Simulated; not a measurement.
**InSe: field gradients at two levels of theory**

Cell: a structure deposited in the COD whose atoms were relaxed with PBE, the cell held.

Space group P6_3/mmc (No. 194); a = 4.0500, c = 16.9300 Å, γ = 120.00°.

```
site  Wyckoff  site symmetry       x       y       z
  In       4f            3m.  0.3333  0.6667  0.1673
  Se       4f            3m.  0.3333  0.6667  0.5918
```

One atom of each set is listed.

First run. Level of theory: DFT, PBE, plane waves and PAW, scalar-relativistic, 420 eV cutoff, Γ-centred 13×13×3 k-points, Fermi–Dirac smearing 0.05 eV.

```json
{"site": "In", "V_zz (10²¹ V/m²)": "-10.80", "η": "0.00"}
{"site": "Se", "V_zz (10²¹ V/m²)": "-7.06", "η": "0.00"}
```

Second run. The same atoms and settings, except that the functional is PBEsol.

Question: Given the first result, estimate the second.

Answer: 

```json
{"site": "In", "V_zz": "-10.61", "η": "0.00", "change of V_zz": "+0.19"}
{"site": "Se", "V_zz": "-7.04", "η": "0.00", "change of V_zz": "+0.02"}
```

The largest change of V_zz is on In, from -10.80 to -10.61. In per cent, |V_zz| changes by -2 on In, 0 on Se (all sites that start above 0.5).

Without spin–orbit coupling (the program notes it for In) the gradients can shift by some per cent, and by up to a factor of two, as the program warns.
For the first run: With a gap of 0.4 eV under a smearing of 0.05 eV the band edges are partly filled, so small gradients can hang on the smearing and the k-mesh.
For the second run: With a gap of 0.3 eV under a smearing of 0.05 eV the band edges are partly filled, so small gradients can hang on the smearing and the k-mesh.

Run times: of two timed runs behind this (inputs of 8 atoms), the shorter needed 27 s of wall time and the longer 79 s, on one thread of Intel Xeon 6975P-C (Granite Rapids). Launch command: `dft run input.yaml --threads 1 --pin off --max-ram 3072MiB --backend cpu --events-out ev --progress --plain --runs-dir out`. The hosts were shared, and the program was a development build.
